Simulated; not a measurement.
## BiTe: Bi-209 NMR of the central transition

Cell: a structure deposited in the COD whose atoms were relaxed with PBE, the cell held.

```cif
data_BiTe
_symmetry_space_group_name_H-M 'P-3m1'
_symmetry_Int_Tables_number 164
_cell_length_a 4.4220
_cell_length_b 4.4220
_cell_length_c 24.0500
_cell_angle_alpha 90.000
_cell_angle_beta 90.000
_cell_angle_gamma 120.000
loop_
_atom_site_label
_atom_site_type_symbol
_atom_site_symmetry_multiplicity
_atom_site_Wyckoff_symbol
_atom_site_fract_x
_atom_site_fract_y
_atom_site_fract_z
Bi1 Bi 2 c 0.0000 0.0000 0.1248
Bi3 Bi 2 d 0.3333 0.6667 0.2916
Bi5 Bi 2 d 0.6667 0.3333 0.4650
Te7 Te 2 d 0.3333 0.6667 0.0536
Te9 Te 2 d 0.6667 0.3333 0.2087
Te11 Te 2 c 0.0000 0.0000 0.3636
```

One atom of each set is listed.

The numbers come from a DFT calculation (r2SCAN, plane waves and PAW, scalar-relativistic, 500 eV cutoff, Γ-centred 11×11×2 k-points, Fermi–Dirac smearing 0.05 eV).

Bi-209 has I = 9/2 and Q = -516.0 mb (Pyykkö 2018); at 16.4 T its Larmor frequency is ν₀ = 114.2 MHz (from the bare nuclear moment; shielding lowers the observed one by a per cent or two). Only the quadrupole interaction is simulated: positions count from each site's isotropic chemical shift, and shift anisotropy, dipolar and J coupling are left out.

(1) Give C_Q, η, the quadrupolar product P_Q = |C_Q|(1 + η²/3)^½, the second-order isotropic shift and the breadth of the pattern (static powder) for each Bi site.

## Answers

(1) 

```
site                     first shell  C_Q (MHz)     η  P_Q (MHz)  δ_QIS (ppm)  breadth (kHz)
 Bi1             6 Te at 3.07–3.25 Å      -16.8  0.00       16.8        -30.2           18.0
 Bi3             6 Te at 3.08–3.24 Å      -40.9  0.00       40.9         -178            106
 Bi5  3 Bi at 3.06 Å, 3 Te at 3.53 Å      -55.8  0.00       55.8         -332            197
```

δ_QIS = −(ν_Q²/30ν₀²)[I(I+1) − 3/4](1 + η²/3) × 10⁶ ppm with ν_Q = 3|C_Q|/[2I(2I−1)]; it falls as 1/B₀² in ppm, and the breadth as 1/B₀ in kHz.

An axis of threefold or higher order runs through Bi1, Bi3 and Bi5, so V_zz lies along it and η is zero.

The largest force is 0.3 eV/Å, so the atoms aren't at the calculated equilibrium and relaxing them would move these values. Spin–orbit coupling is left out, which by the program's warning shifts gradients at and beside heavy atoms such as Bi by some per cent, and by up to a factor of two. Newer work puts Q(²⁰⁹Bi) near −420 mb, which would lower these couplings by about a fifth. With a gap of 0.11 eV under a smearing of 0.05 eV the band edges are partly filled, so small gradients can hang on the smearing and the k-mesh.

The run behind this (12 atoms in its input) took 63 s of wall time on 4 threads of Intel Xeon Platinum 8259CL (Skylake/Cascade Lake), with a peak memory of 3.2 GiB. The command was `dft run input.yaml --threads 4 --pin off --max-ram 8192MiB --backend cpu --events-out ev --progress --plain --runs-dir out`. The host was shared with other jobs. The program was a development build.
